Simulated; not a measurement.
**Computed properties of SiGe**

SiGe:
```yaml
crystal:
  lattice:
    - [3.54744, 0.00000, 0.00000]
    - [-1.77372, 3.07217, 0.00000]
    - [0.00000, 0.00000, 6.43774]
  atoms:
    - { symbol: Ge, position: [0.00000, 0.00000, 0.00000] }
    - { symbol: Ge, position: [0.00000, 0.00000, 0.50000] }
    - { symbol: Si, position: [0.33333, 0.66667, 0.25000] }
    - { symbol: Si, position: [0.66667, 0.33333, 0.75000] }
```

Space group P6_3/mmc (No. 194), NiAs type; conventional cell a = b = 3.5474 Å, c = 6.4377 Å, α = β = 90.00°, γ = 120.00°.

Method: plane-wave PAW PBEsol. Geometry: relaxed at this level of theory. Other levels are named where they apply.

**Cell and energy**

```
Property                                                       Result
-----------------------------------------------------  --------------
Volume per atom                                              17.54 Å³
Density                                                    4.77 g/cm³
Formation energy from the elements (no fitted shifts)  31 kJ/mol-atom
```

**Electronic structure**

```
Item                                                                        Result
------------------------------------  --------------------------------------------
Electronic character                                             metallic (no gap)
Density of states at the Fermi level  0.45 states/eV per atom (mean over ±0.08 eV)
```

**Mechanics**

```
Property                                                                                        Result
--------------------------------------------  --------------------------------------------------------
Bulk modulus (Birch–Murnaghan fit)                                                            80.7 GPa
Pressure derivative B′                                                                             4.0
Elastic constants (relaxed ions, GPa)         C11 = 108, C12 = 50.5, C13 = 82.1, C33 = 143, C44 = 38.8
Mechanical stability                                            stable (all eigenvalues of C positive)
Hill bulk and shear moduli                                                           83.3 and 29.4 GPa
Young's modulus                                                                               79.0 GPa
Poisson's ratio                                                                                   0.34
Debye temperature from the elastic constants                                                     320 K
```

**Phonons**

```
Property                                        Value
-----------------------------  ----------------------
Highest zone-centre frequency                244 cm⁻¹
Zone-centre stability          no imaginary mode at Γ
```

The cell is a constructed one: a structure type filled with these elements; neither database checked (COD, Materials Project) lists it. Its standing as an ambient phase is unchecked. The cell was relaxed with PBEsol under the symmetry of its start. As this level gives no gap, shear constants depend on the k-mesh and smearing (Fermi–Dirac, 0.1 eV here). As this level gives no gap, phonon frequencies hold no LO–TO term and depend on the k-mesh and smearing (Fermi–Dirac, 0.1 eV here). On the denser mesh and wider smearing of the elastic run this cell carries a stress of 0.3 GPa. The references are the lowest solids computed at this level, not always the standard phases. Scalar-relativistic: spin–orbit coupling is off unless named, which matters more the heavier the elements.

Potentials: the earlier of the program's two PAW sets. The files were generated under PBE; for other functionals the program regenerates the frozen cores, and for LDA and PBEsol the local potential too.
